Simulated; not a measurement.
How far is this InOs from the hull?

All numbers below come from DFT PBE, scalar-relativistic, plane waves, PAW. Settings: cutoff 420 eV, Γ-centred meshes spaced at most about 0.3 Å⁻¹, and about 0.25 Å⁻¹ or finer for metals (2π included), Gaussian smearing. No spin polarisation.

Formation energies are uncorrected and refer to the elements' standard structures at the same level.

All energies are static (0 K, no zero-point motion). These runs have no spin–orbit coupling, which can matter for Os.

The only competitors are the elements: no database compound of this system was among the rivals.

The candidate was reached from: a relaxed cell, shaken at random and relaxed again.

```cif
data_structure
_symmetry_space_group_name_H-M 'C2/m'
_symmetry_Int_Tables_number 12
_cell_length_a 9.2555
_cell_length_b 2.9700
_cell_length_c 5.4739
_cell_angle_alpha 90.000
_cell_angle_beta 105.118
_cell_angle_gamma 90.000
_cell_volume 145.27
loop_
_atom_site_label
_atom_site_type_symbol
_atom_site_symmetry_multiplicity
_atom_site_Wyckoff_symbol
_atom_site_fract_x
_atom_site_fract_y
_atom_site_fract_z
_atom_site_occupancy
In1 In 2 b 0.00000 0.50000 0.00000 1
In2 In 2 c 0.00000 0.00000 0.50000 1
Os1 Os 4 i 0.74385 0.00000 0.79208 1
```

Question: Is it stable, and against what?

Answer: Not stable. Its formation energy is 0.643 eV/atom. The lowest competing mixture at this composition is this:

```
phase  space group   source  share of atoms  ΔE_f (eV/atom)
   In            -  element          0.5000         -0.0017
   Os            -  element          0.5000           0.000
```

The lowest database cell of In (-0.0017) lies slightly below the reference, hence the non-zero entry.

The mixture lies at -0.001 eV/atom, and the candidate lies 0.64 eV/atom above it. The candidate matches no cell in the subsets of the Crystallography Open Database and the Materials Project at hand. The margin is far too high for a likely synthesis.
